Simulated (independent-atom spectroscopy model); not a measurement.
**Angle-resolved photoemission from 5.3 nm TiO₂ on InP**

Model calculation of the angle-resolved photoelectron peak ratio of a uniform film on a substrate, with effective attenuation lengths from TPP-2M inelastic mean free paths (nominal band gaps) corrected for elastic scattering by the single-scattering albedo, Dirac-Hartree-Slater cross sections, magic-angle geometry in the dipole approximation. Angles are from the surface normal. Film TiO₂ (3.98 g/cm³) on InP (4.81 g/cm³), photon energy 9251.7 eV, peaks Ti 1s (film) and In 2p3/2 (substrate).

Attenuation lengths: 6.52 nm for the film peak in the film, 8.14 nm for the substrate peak in the film and 8.48 nm in the substrate.

The ratio is R = R∞·[1 − exp(−d/(L_f cos θ))]/exp(−d/(L_s cos θ)), with L_f and L_s the first two lengths and R∞ = 1.034 the ratio of the bulk signals, which holds the third.

```
emission angle (°)  film/substrate ratio
                 0                  1.10
                10                  1.13
                20                  1.20
                30                  1.34
                40                  1.58
                45                  1.77
                50                  2.04
                55                  2.44
```
